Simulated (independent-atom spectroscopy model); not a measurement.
## X-ray reflectivity of SiC / NbN / PbS / AlAs / Si

Model calculation of the specular X-ray reflectivity by Parratt recursion with Névot-Croce roughness and Henke factors; no beam divergence or background; θ is the grazing angle of incidence, not 2θ. Photon energy 8047.8 eV; layers from the top.

```tsv
layer	density (g/cm³)	thickness (nm)	roughness of its top (nm)
SiC	2.86	1.83	0.47
NbN	7.95	15.1	0.48
PbS	7.4	3.46	0.47
AlAs	3.27	3.16	0.64
Si	2.33	substrate	0.25
```

(θ (°), log₁₀ R): (0.090, -0.01), (0.130, -0.01), (0.170, -0.02), (0.210, -0.02), (0.250, -0.03), (0.290, -0.05), (0.330, -0.07), (0.370, -0.15), (0.410, -0.45), (0.450, -1.45), (0.490, -1.30), (0.530, -1.35), (0.570, -1.76), (0.610, -2.29), (0.650, -2.31), (0.690, -2.29), (0.730, -2.47), (0.770, -2.81), (0.810, -3.05), (0.850, -3.03), (0.890, -3.08), (0.930, -3.35), (0.970, -3.98), (1.010, -4.36), (1.050, -3.75), (1.090, -3.56), (1.130, -3.62), (1.170, -3.89), (1.210, -4.32), (1.250, -4.57), (1.290, -4.28), (1.330, -4.02), (1.370, -3.92), (1.410, -3.99), (1.450, -4.29), (1.490, -5.09), (1.530, -5.27), (1.570, -4.50), (1.610, -4.30), (1.650, -4.38)

The reflectivity stays below one half from 0.41° on. Away from its ends the grid shows 5 minima deeper than 0.02 in log₁₀ R, and log₁₀ R is -4.4 at 1.65°.
